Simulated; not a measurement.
A run. Input:

Input:
```yaml
crystal:
  lattice:
    - [3.1719151025, 0.0, 0.0]
    - [-1.5859575513, 2.7469590574, 0.0]
    - [0.0, 0.0, 35.0]
  periodic: [true, true, false]
  atoms:
    - { symbol: O, position: [0.3333333333, 0.6666666667, 0.4359194272] }
    - { symbol: W, position: [0.6666666667, 0.3333333333, 0.468391529] }
    - { symbol: C, position: [0.0, 0.0, 0.5] }
    - { symbol: W, position: [0.3333333333, 0.6666666667, 0.531608471] }
    - { symbol: O, position: [0.6666666667, 0.3333333333, 0.5640805728] }
kpoints:
  mp_grid: { grid: [24, 24, 1] }
basis: { xc_grid: 2 }
hamiltonian:
  xc: pbe
  pseudopotentials: { kind: paw }
scf:
  occupations: { method: gaussian, width: 0.05 }
relax:
  f_tol: 0.005
  max_steps: 150
output:
  eigenvalues: true
  stress: true
  write_potential: true
  volumetric_format: []
```

Output (shortened):

```
WARN output.stress: scf.convergence.dr2_threshold = 2.5e-8 eV (the default of a walk held to its f_tol) is looser than the 5e-10 eV advised for a printed …
Pseudopotential: O, paw, valence charge 6
Pseudopotential: W, paw, valence charge 14
Pseudopotential: C, paw, valence charge 4
Functional definition: PBE
Crystal: 5 atoms, lattice volume = 304.959 Å³
Basis set: ecut = 420 eV, 5973 PW (Γ), exchange–correlation on 48×48×480 points (8 copies of the dense FFT grid, shifted against one another)
Bands: 27, of which v1, the nominal top of the filled ones, is band 22 counted from 1 (21 counted from 0)
Symmetry: 12 space group operations
Space group: P-3m1 (ITA 164), of the structure as read, at distance tolerance 6.7e-5 Å
k-points: 61 of 576
SCF iter   1: F=—  HF=-22154.698723 eV  |F-HF|=—  |Δ(HF+E_count)|=         —  Δρ=5.19e-3  dr2=8.53e-2  ethr=1.77e-3  ⟨swp⟩=14.9  Hψ=13681  notcnv=0
preconditioner: auto → LDOS
SCF iter   2: F=—  HF=-22154.695581 eV  |F-HF|=—  |Δ(HF+E_count)|=   3.14e-3  Δρ=3.56e-3  dr2=3.27e-2  ethr=1.94e-4  ⟨swp⟩=3.7  Hψ=4629  notcnv=0  defer=39
SCF iter   3: F=—  HF=-22154.689940 eV  |F-HF|=—  |Δ(HF+E_count)|=   5.64e-3  Δρ=6.05e-4  dr2=9.01e-4  ethr=7.43e-5  ⟨swp⟩=3.2  Hψ=3787  notcnv=0  defer=39
SCF iter   4: F=—  HF=-22154.690039 eV  |F-HF|=—  |Δ(HF+E_count)|=   9.92e-5  Δρ=9.18e-5  dr2=2.10e-5  ethr=2.05e-6  ⟨swp⟩=3.1  Hψ=3578  notcnv=0  defer=39
SCF iter   5: F=—  HF=-22154.690015 eV  |F-HF|=—  |Δ(HF+E_count)|=   2.41e-5  Δρ=2.51e-5  dr2=1.45e-6  ethr=4.77e-8  ⟨swp⟩=4.0  Hψ=4247  notcnv=0  defer=39
SCF iter   6: F=-22154.690018 eV  HF=-22154.690018 eV  |F-HF|=5.84e-7  |Δ(HF+E_count)|=   2.88e-6  Δρ=6.19e-6  dr2=1.31e-7  ethr=1.42e-9  ⟨swp⟩=28.4  Hψ=24710  notcnv=0
SCF 1 converged in 6 iterations: F = -22154.690018 eV  dr2 = 1.31e-7
relax step   1: F+E_penalty+E_count = -22154.69001822 eV  Δ(F+E_penalty+E_count) = +0.000e0 eV  max|allowed force component| = 4.453e-1 eV/Å  Δτ_max = 0.0000 Å  (6 SCF iters, dr2 threshold 6.25e-7 eV, accepted)
Crystal: 5 atoms, lattice volume = 304.959 Å³
iter 1 solved again at ethr=1.21e-4 eV; its pass at ethr=3.10e-3 eV (dr2=5.33e-2 eV) is discarded
SCF iter   1: F=—  HF=-22154.704189 eV  |F-HF|=—  |Δ(HF+E_count)|=         —  Δρ=5.33e-3  dr2=5.27e-2  ethr=1.21e-4  ⟨swp⟩=3.9  Hψ=8630  notcnv=0  defer=41
preconditioner: auto → LDOS
SCF iter   2: F=—  HF=-22154.697707 eV  |F-HF|=—  |Δ(HF+E_count)|=   6.48e-3  Δρ=3.10e-3  dr2=2.46e-2  ethr=1.20e-4  ⟨swp⟩=3.8  Hψ=4013  notcnv=0  defer=41
SCF iter   3: F=—  HF=-22154.690512 eV  |F-HF|=—  |Δ(HF+E_count)|=   7.20e-3  Δρ=5.58e-4  dr2=5.95e-4  ethr=5.60e-5  ⟨swp⟩=3.0  Hψ=3436  notcnv=0  defer=41
SCF iter   4: F=—  HF=-22154.690355 eV  |F-HF|=—  |Δ(HF+E_count)|=   1.57e-4  Δρ=9.69e-5  dr2=2.25e-5  ethr=1.35e-6  ⟨swp⟩=4.0  Hψ=4203  notcnv=0  defer=41
SCF iter   5: F=-22154.690378 eV  HF=-22154.690372 eV  |F-HF|=6.23e-6  |Δ(HF+E_count)|=   1.66e-5  Δρ=2.23e-5  dr2=6.38e-7  ethr=2.82e-8  ⟨swp⟩=32.1  Hψ=27418  notcnv=0
SCF 2 converged in 5 iterations: F = -22154.690378 eV  dr2 = 6.38e-7
  Residual-converged pass: ⟨swp⟩=1.1  Hψ=1904  notcnv=0  max |occ|·‖R‖ = 7.1e-9 eV (tolerance 1.0e-8 eV)  dr2=6.38e-7  dr2_onsite=2.59e-8  max |Δocc| = 3.4e-10
relax step   2: F+E_penalty+E_count = -22154.69037824 eV  Δ(F+E_penalty+E_count) = -3.600e-4 eV  max|allowed force component| = 6.348e-1 eV/Å  Δτ_max = 0.0778 Å  (5 SCF iters, dr2 threshold 1.24e-5 eV, accepted)
Crystal: 5 atoms, lattice volume = 304.959 Å³
SCF iter   1: F=—  HF=-22154.715774 eV  |F-HF|=—  |Δ(HF+E_count)|=         —  Δρ=2.50e-3  dr2=1.10e-2  ethr=2.76e-4  ⟨swp⟩=4.5  Hψ=4971  notcnv=0  defer=41
preconditioner: auto → LDOS
SCF iter   2: F=—  HF=-22154.713806 eV  |F-HF|=—  |Δ(HF+E_count)|=   1.97e-3  Δρ=1.05e-3  dr2=2.62e-3  ethr=2.51e-5  ⟨swp⟩=4.1  Hψ=5004  notcnv=0  defer=42
SCF iter   3: F=—  HF=-22154.713105 eV  |F-HF|=—  |Δ(HF+E_count)|=   7.00e-4  Δρ=1.83e-4  dr2=7.13e-5  ethr=5.96e-6  ⟨swp⟩=3.4  Hψ=3429  notcnv=0  defer=42
SCF iter   4: F=-22154.713132 eV  HF=-22154.713125 eV  |F-HF|=7.71e-6  |Δ(HF+E_count)|=   1.93e-5  Δρ=4.42e-5  dr2=3.68e-6  ethr=5.72e-8  ⟨swp⟩=33.2  Hψ=29939  notcnv=0
SCF 3 converged in 4 iterations: F = -22154.713132 eV  dr2 = 3.68e-6
relax step   3: F+E_penalty+E_count = -22154.71313244 eV  Δ(F+E_penalty+E_count) = -2.275e-2 eV  max|allowed force component| = 5.453e-2 eV/Å  Δτ_max = 0.0356 Å  (4 SCF iters, dr2 threshold 2.52e-5 eV, accepted)
Crystal: 5 atoms, lattice volume = 304.959 Å³
SCF iter   1: F=—  HF=-22154.713251 eV  |F-HF|=—  |Δ(HF+E_count)|=         —  Δρ=1.04e-4  dr2=2.68e-5  ethr=2.48e-7  ⟨swp⟩=3.2  Hψ=4157  notcnv=0
preconditioner: auto → LDOS
SCF iter   2: F=—  HF=-22154.713231 eV  |F-HF|=—  |Δ(HF+E_count)|=   2.02e-5  Δρ=7.34e-5  dr2=1.21e-5  ethr=6.10e-8  ⟨swp⟩=4.1  Hψ=4611  notcnv=0
SCF iter   3: F=-22154.713232 eV  HF=-22154.713231 eV  |F-HF|=9.79e-7  |Δ(HF+E_count)|=   7.38e-7  Δρ=8.78e-6  dr2=1.52e-7  ethr=4.22e-10  ⟨swp⟩=23.7  Hψ=25468  notcnv=0
SCF 4 converged in 3 iterations: F = -22154.713232 eV  dr2 = 1.52e-7
relax step   4: F+E_penalty+E_count = -22154.71323150 eV  Δ(F+E_penalty+E_count) = -9.906e-5 eV  max|allowed force component| = 1.676e-2 eV/Å  Δτ_max = 0.0012 Å  (3 SCF iters, dr2 threshold 1.86e-7 eV, accepted)
Crystal: 5 atoms, lattice volume = 304.959 Å³
SCF iter   1: F=—  HF=-22154.713358 eV  |F-HF|=—  |Δ(HF+E_count)|=         —  Δρ=5.06e-5  dr2=7.40e-6  ethr=1.38e-7  ⟨swp⟩=2.8  Hψ=3710  notcnv=0
preconditioner: auto → LDOS
SCF iter   2: F=—  HF=-22154.713241 eV  |F-HF|=—  |Δ(HF+E_count)|=   1.17e-4  Δρ=3.58e-5  dr2=3.13e-6  ethr=1.68e-8  ⟨swp⟩=4.5  Hψ=4728  notcnv=0
SCF iter   3: F=—  HF=-22154.713241 eV  |F-HF|=—  |Δ(HF+E_count)|=   1.92e-7  Δρ=3.73e-6  dr2=2.93e-8  ethr=5.68e-11  ⟨swp⟩=21.6  Hψ=24081  notcnv=0
SCF iter   4: F=-22154.713242 eV  HF=-22154.713242 eV  |F-HF|=5.01e-8  |Δ(HF+E_count)|=   2.35e-7  Δρ=1.20e-6  dr2=3.47e-9  ethr=5.68e-11  ⟨swp⟩=16.2  Hψ=17412  notcnv=0
SCF 5 converged in 4 iterations: F = -22154.713242 eV  dr2 = 3.47e-9
relax step   5: F+E_penalty+E_count = -22154.71324162 eV  Δ(F+E_penalty+E_count) = -1.011e-5 eV  max|allowed force component| = 5.770e-4 eV/Å  Δτ_max = 0.0006 Å  (4 SCF iters, accepted)
WARN: The output density's exchange-correlation potential varies sharply where the density is thin …
the relaxation is at rest under the 12 symmetry operations that the run kept from its start: a minimum is not shown …
SCF converged after 4 iterations
Stability not checked: this state was not tested for a lower state beside it, because too few of the mixer's solves of this state at the end of the SCF gave a …
Free energy (F): -22154.713242 eV
Harris-Foulkes:  -22154.713242 eV  (|F-HF|=5.01e-8)
Internal energy: -22154.709744 eV  (E = F + TS)
E sigma→0 (E₀):  -22154.711493 eV
Entropy (-TS):   -0.003498 eV (-0.700 meV/atom)
Fermi energy:    -5.942046 eV
--- Per-component energies (eV) ---
  E_band       = -1247.575943
  E_kinetic    = 1337.249670
  E_local      = -142963.288857  (includes V_loc(G=0)·N_el)
  E_nonlocal   = 121.608796
  E_hartree    = 70653.472866
  E_xc         = -728.522318
  E_vxc        = -724.084103  (∫ρ·V_xc dr)
  E_paw        = -17538.536031  (= ΣΔE_a)
  E_vpaw       = -326.007428  (= ΣTr[D̂ρ^β])
  E_aug_tail   = 0.004722  (compensation charges beyond the density's cutoff)
  E_ewald      = 66963.301407
  E_smearing   = -0.003498  (= −TS)
  E_closure    =  0.000000  (closes the sum)
  Σ components = -22154.713242   (vs F -22154.713242, Δ=0.00e0)
  [band-id]    e_kinetic+e_local+e_nonlocal+2·e_hartree+e_vxc+e_vpaw+e_augmentation_tail = -1247.571467   (vs E_band -1247.575943, Δ=4.48e-3)
--- Forces (eV/Å), atoms counted from 1 ---
  atom   1  O      0.00000000     0.00000000    -0.00057704
  atom   2  W      0.00000000     0.00000000     0.00036946
  atom   3  C      0.00000000     0.00000000     0.00000000
  atom   4  W      0.00000000     0.00000000    -0.00036946
  atom   5  O      0.00000000     0.00000000     0.00057704
  max |Σ_I F_I| component: 3.70e-17 eV/Å
--- 2D stress c σ (N/m, compression-positive) ---
       -7.032393       0.000000       0.000000
        0.000000      -7.032393       0.000000
        0.000000       0.000000       0.000000
  P = ½ c Tr σ = -7.0324 N/m
--- Band table (eV; the first three rows and the last of 61) ---
  k-point 0: bands = ["-81.5167", "-81.4592", "-46.0490", "-45.6314", "-45.6314", "-45.5224", "-45.5224", "-45.4960", "-25.4199", "-25.1753", "-19.4334", "-14.2650", "-13.2505", "-13.2505", "-11.2986", "-11.2986", "-10.6065", "-8.5848", "-8.5848", "-8.5591", …
  k-point 1: bands = ["-81.5162", "-81.4591", "-46.0470", "-45.6425", "-45.6341", "-45.5278", "-45.5227", "-45.4925", "-25.4055", "-25.1678", "-19.4368", "-14.2365", "-13.2461", "-13.2267", "-11.3533", "-11.2861", "-10.5714", "-8.9732", "-8.8990", "-8.5269", …
  k-point 2: bands = ["-81.5146", "-81.4588", "-46.0414", "-45.6722", "-45.6417", "-45.5437", "-45.5237", "-45.4851", "-25.3639", "-25.1460", "-19.4444", "-14.1531", "-13.2318", "-13.1573", "-11.4958", "-11.2518", "-10.4720", "-9.4929", "-9.2537", "-8.4671", …
  k-point 60: bands = ["-81.4672", "-81.4672", "-45.9795", "-45.9795", "-45.9637", "-45.7050", "-45.5642", "-45.5642", "-24.7604", "-24.7604", "-18.6878", "-13.4172", "-13.4172", "-12.2323", "-12.1293", "-11.1406", "-10.7094", "-10.7094", "-10.1713", …
--- Relaxed structure (5 steps of the walk, 5 accepted, 0 SCFs on fresh bases) ---
  F+E_penalty+E_count = -22154.71324162 eV   max|allowed force component| = 5.770e-4 eV/Å
  cell:  # Å, volume = 304.9592 Å³
    - [3.1719151024927705, 2.886752220222417e-11, 0.0]
    - [-1.5859575512713853, 2.7469590573918268, 0.0]
    - [0.0, 0.0, 35.0]
  atoms:
    - { symbol: O, position: [0.33333333333333326, 0.6666666666666666, 0.43717687233302954] }
    - { symbol: W, position: [0.6666666666666665, 0.3333333333333333, 0.4688785222736266] }
    - { symbol: C, position: [0.0, 0.0, 0.49999999999999994] }
    - { symbol: W, position: [0.33333333333333326, 0.6666666666666666, 0.5311214777263732] }
    - { symbol: O, position: [0.6666666666666665, 0.3333333333333333, 0.5628231276669703] }
```

This run is a variant of the relaxed cell: strain +2 % along x, +2 % along y, atoms relaxed.

The layer was typed in or built on a layer type; whether it exists free-standing was not checked. The strained cell keeps its size and symmetry, which holds the O atoms on the fcc hollow sites; no other O site was tried in this run.

Potentials: the later of the program's two PAW sets.

The program is a plane-wave DFT code.
